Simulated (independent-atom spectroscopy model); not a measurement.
**Ion backscattering of BaMgF₄**

Material: BaMgF₄, density 4.547 g/cm³ (from a cell in the Crystallography Open Database). Simulated ion backscattering from a thin film (Rutherford cross sections with L'Ecuyer screening, mean atomic weights, no energy loss or resonances); ideal resolution, and atoms about as light as the ion give no peak.

Input settings:

```yaml
task: "rbs"
elements: ["Ba", "Mg", "F"]
counts: [1, 1, 4]
density: 4.547   # g/cm^3
ion: "He"
ion_energy: 2.0   # MeV
scattering_angle: 160   # deg
```

Conditions: 2 MeV ⁴He ions, scattering angle 160°.

```
energy (keV)  assignment  relative intensity  kinematic factor  cross section (b/sr)
         872           F                 9.6            0.4360                 0.102
        1049          Mg                 4.4            0.5247                 0.188
        1786          Ba               100.0            0.8931                  4.27
```

Q: How do the shares of the listed intensity compare with the atomic fractions?

A: Ba: 87.7 % of the intensity, 16.7 % of the atoms; F: 8.4 % of the intensity, 66.7 % of the atoms; Mg: 3.9 % of the intensity, 16.7 % of the atoms. The Rutherford cross section grows roughly as Z².
